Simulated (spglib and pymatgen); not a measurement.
# Al$_{3}$V: a form to analyse

Space group I4/mmm (No. 139); a = b = 3.741 Å, c = 8.238 Å, α = β = γ = 90.00°

```
atom  site  symmetry       x       y       z
----  ----  --------  ------  ------  ------
Al      2b     4/mmm  0.0000  0.0000  0.5000
Al      4d      -4m2  0.0000  0.5000  0.2500
V       2a     4/mmm  0.0000  0.0000  0.0000
```

Problem. List the strongest reflections for Cu Kα radiation (λ = 1.54184 Å).

Solution. Simulated powder pattern, Cu Kα, λ = 1.54184 Å (kinematic, ideal powder, no thermal factors, no anomalous dispersion; the 30 strongest lines at most, above 1 %, up to 2θ = 90°):

```json
[
 {"2θ (°)": "21.57", "I/Imax (%)": "4.3", "hkl": "(002)"},
 {"2θ (°)": "26.16", "I/Imax (%)": "11", "hkl": "(101)"},
 {"2θ (°)": "33.88", "I/Imax (%)": "2.6", "hkl": "(110)"},
 {"2θ (°)": "40.53", "I/Imax (%)": "100", "hkl": "(112)"},
 {"2θ (°)": "40.76", "I/Imax (%)": "3.0", "hkl": "(103)"},
 {"2θ (°)": "43.97", "I/Imax (%)": "20", "hkl": "(004)"},
 {"2θ (°)": "48.67", "I/Imax (%)": "29", "hkl": "(200)"},
 {"2θ (°)": "53.82", "I/Imax (%)": "1.1", "hkl": "(202)"},
 {"2θ (°)": "56.09", "I/Imax (%)": "1.9", "hkl": "(211)"},
 {"2θ (°)": "65.30", "I/Imax (%)": "1.1", "hkl": "(213)"},
 {"2θ (°)": "67.66", "I/Imax (%)": "20", "hkl": "(204)"},
 {"2θ (°)": "71.30", "I/Imax (%)": "8.5", "hkl": "(220)"},
 {"2θ (°)": "78.48", "I/Imax (%)": "13", "hkl": "(116)"},
 {"2θ (°)": "85.37", "I/Imax (%)": "21", "hkl": "(312)"},
 {"2θ (°)": "87.68", "I/Imax (%)": "9.7", "hkl": "(224)"}
]
```

The structure is the DFT-relaxed one (GGA, GGA+U or r2SCAN) of Materials Project entry mp-2554. By spglib and pymatgen, symprec 0.01 Å.
